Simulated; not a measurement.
Input:

ZrCl3:
```yaml
crystal:
  lattice:
    - [3.13447, -1.62795, 6.17368]
    - [2.91756, -5.46946, 0.00000]
    - [6.18620, 0.00000, 0.00000]
  atoms:
    - { symbol: Zr, position: [0.99967, 0.85703, 0.85775] }
    - { symbol: Zr, position: [0.00033, 0.14297, 0.14225] }
    - { symbol: Cl, position: [0.76968, 0.92522, 0.57605] }
    - { symbol: Cl, position: [0.23032, 0.07478, 0.42395] }
    - { symbol: Cl, position: [0.72987, 0.24698, 0.93178] }
    - { symbol: Cl, position: [0.27013, 0.75302, 0.06822] }
    - { symbol: Cl, position: [0.77113, 0.57549, 0.22995] }
    - { symbol: Cl, position: [0.22887, 0.42451, 0.77005] }
```

This is the r²SCAN+D4-relaxed structure.

Task: All from r²SCAN+D4 in a plane-wave PAW code, unless another level is named. Estimate the Bader charges.

Result: Zr +1.99, Cl -0.67 to -0.65 e.

Space group P-1. The workflow started from a Materials Project entry (that database holds measured and hypothetical structures alike); the Crystallography Open Database copy checked does not list it. COD files the formula under space group No. 12, so this cell is another polymorph or a model. Its standing as an ambient phase is unchecked. Symmetry was held in the r²SCAN+D4 relaxation; its stability against distortions is not shown here. The run is not spin-polarised.

Potentials: the later of the program's two PAW sets.
